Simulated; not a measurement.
Ta2C:
```cif
data_CTa2
_chemical_formula_sum 'Ta2 C1'
_space_group_name_H-M_alt 'P 1'
_space_group_IT_number 1
_cell_length_a 3.09467
_cell_length_b 3.09467
_cell_length_c 4.92202
_cell_angle_alpha 90.000
_cell_angle_beta 90.000
_cell_angle_gamma 120.000
loop_
_space_group_symop_operation_xyz
  'x, y, z'
loop_
_atom_site_label
_atom_site_type_symbol
_atom_site_fract_x
_atom_site_fract_y
_atom_site_fract_z
_atom_site_occupancy
Ta1 Ta 0.33333 0.66667 0.25309 1
Ta2 Ta 0.66667 0.33333 0.74691 1
C1 C 0.00000 0.00000 0.00000 1
```

Relaxed with PBEsol.

Question: Decompose the optical modes at the zone centre into irreducible representations, and say which are infrared and Raman allowed.

Answer: Point group -3m: Γ_opt = A1g + A2u + Eg + Eu. Infrared: A2u, Eu. Raman: A1g, Eg.

Question: Assign frequencies (DFPT, DFT-PBEsol with PAW potentials).

Answer: Eg 129, A1g 220, A2u 648, Eu 666 cm⁻¹.

Space group P-3m1. The workflow started from a Materials Project entry (that database holds measured and hypothetical structures alike); the Crystallography Open Database files this formula in space group No. 164, but the cells were not matched. Whether it is the stable phase at ambient conditions was not checked. Symmetry was held in the PBEsol relaxation; of distortions, only those at the zone centre were tested. No spin polarisation was allowed. As this level gives no gap, phonon frequencies hold no LO–TO term and depend on the k-mesh and smearing (Fermi–Dirac, 0.1 eV here). Scalar-relativistic: spin–orbit coupling is off unless named, which matters more the heavier the elements.

Potentials: the later of the program's two PAW sets.
